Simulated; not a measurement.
The relaxed structure here is a generated cell of Al2Cu: the first start was made by placing the elements on the sites of a structure type, and the end was not matched to a known phase here, so it may be hypothetical. Known forms of Al2Cu include space group No. 140.

A relaxed structure of Al2Cu. Space group Fd-3m (No. 227), AFLOW prototype A2B_cF24_227_c_a (C9, as in SiO2). All values below come from r2SCAN (plane waves to 500 eV, PAW, scalar-relativistic).

```cif
data_Al16Cu8
_chemical_formula_sum 'Al16 Cu8'
_space_group_name_H-M_alt 'Fd-3m :1'
_space_group_IT_number 227
_space_group_name_Hall 'F 4d 2 3 -1d'
_cell_length_a 10.36435
_cell_length_b 10.36435
_cell_length_c 10.36435
_cell_angle_alpha 90.000
_cell_angle_beta 90.000
_cell_angle_gamma 90.000
loop_
_atom_site_label
_atom_site_type_symbol
_atom_site_symmetry_multiplicity
_atom_site_Wyckoff_symbol
_atom_site_fract_x
_atom_site_fract_y
_atom_site_fract_z
_atom_site_occupancy
Al1 Al 16 d 0.62500 0.62500 0.62500 1
Cu1 Cu 8 b 0.50000 0.50000 0.50000 1
```
(The calculation used a cell of 6 atoms; values per cell refer to that cell.)

For Al2Cu, the volume per atom is 46.39 Å³. The density comes out as 1.40 g/cm³ and the band gap is no gap (metallic). The density of states at the Fermi level is about 0.63 states/eV/atom (0.05 eV Fermi–Dirac broadening, 8×8×8 k-mesh), the shortest distances is Al–Cu 2.24 Å and the k-mesh is 8×8×8.

Band energies at high-symmetry points (eV from the Fermi level; labels of this space group; no spin-orbit coupling), from −5 eV up to 1.9 eV:

| point | energies |
|---|---|
| Γ | -4.79 -4.79 -4.79 -4.38 -4.12 -4.12 -4.12 -4.05 -4.05 -3.89 -3.89 -2.60 -2.60 -2.60 -0.91 -0.91 -0.91 1.62 1.62 |
| X | -4.80 -4.80 -4.15 -4.15 -4.10 -4.10 -3.97 -3.97 -3.97 -3.97 -3.04 -3.04 -1.34 -1.34 0.50 0.50 |
| U | -4.80 -4.80 -4.15 -4.13 -4.11 -4.11 -3.98 -3.98 -3.97 -3.96 -3.10 -2.97 -1.54 -0.95 0.19 0.34 1.59 |
| K | -4.80 -4.80 -4.15 -4.13 -4.11 -4.11 -3.98 -3.98 -3.97 -3.96 -3.10 -2.97 -1.54 -0.95 0.19 0.34 1.59 |
| L | -4.79 -4.79 -4.17 -4.12 -4.12 -4.11 -4.01 -4.01 -3.94 -3.94 -2.81 -2.81 -2.36 -0.40 -0.40 0.17 |
| W | -4.80 -4.80 -4.14 -4.14 -4.11 -4.11 -3.98 -3.98 -3.97 -3.97 -3.06 -3.06 -1.21 -1.21 0.25 0.25 1.84 1.84 |

The run was done without spin polarisation, so magnetic states were not tried.

The run could not lose the symmetry of its start, so the end can be a saddle point.

All atoms sit on sites fixed by symmetry, so only the cell could relax.
